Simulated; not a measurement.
Consider a crystal of LiGaCl4 in space group P4_2/mmc (No. 131), with Li on 2d; Ga on 2e; Cl on 8o. The cell of LiGaCl4 is invented: 4-connected net, bridging atoms on its edges.

These are results of DFT PBE, scalar-relativistic, plane waves, PAW, not measurements. Cutoff 420 eV, Γ-centred mesh, Gaussian smearing, no spin polarisation.

Formation energies are uncorrected and refer to the elements' standard structures at the same level (Cl₂ as a molecule).

Task: Give the relaxed lattice parameters and positions.

Result:

Space group P4_2/mmc (No. 131). a = 7.080 Å, b = 7.080 Å, c = 12.136 Å, α = 90.00°, β = 90.00°, γ = 90.00°
```
atom  site  symmetry       x       y       z
  Li    2d      mmm.  0.5000  0.0000  0.0000
  Ga    2e      -4m2  0.0000  0.0000  0.2500
  Cl    8o       .m.  0.2610  0.0000  0.1512
```

Around Li lie 4 Cl at 2.50 Å; Ga is surrounded by 4 Cl at 2.20 Å; Cl is surrounded by 1 Ga at 2.20 Å and 1 Li at 2.50 Å. Another local minimum with the same sites may exist.

Task: And its energy and gap?

Result: The energy over the elements is −1.314 eV/atom. The gap on the 4×4×2 mesh of the 12-atom cell is 3.75 eV. 

The last run used Gaussian smearing of 0.02 eV. Kohn–Sham gaps at this level usually fall short of measured ones. A later test with randomly moved atoms led to a structure 109 meV/atom lower, so this end is a saddle point or a shallow minimum.

Wall-clock times with 12 atoms in the input, where recorded: PBE single point, 15 s; PBE cell relaxation (2 runs), 2.4 to 4.2 min each. They ran on one thread of Arm Neoverse V1. Launch command: `dft run input.yaml --threads 1 --pin off --max-ram 2560MiB --backend cpu --events-out ev --progress --plain --runs-dir out`. Each time covers all that its run computed. The hosts were shared with other jobs. The program was a development build.
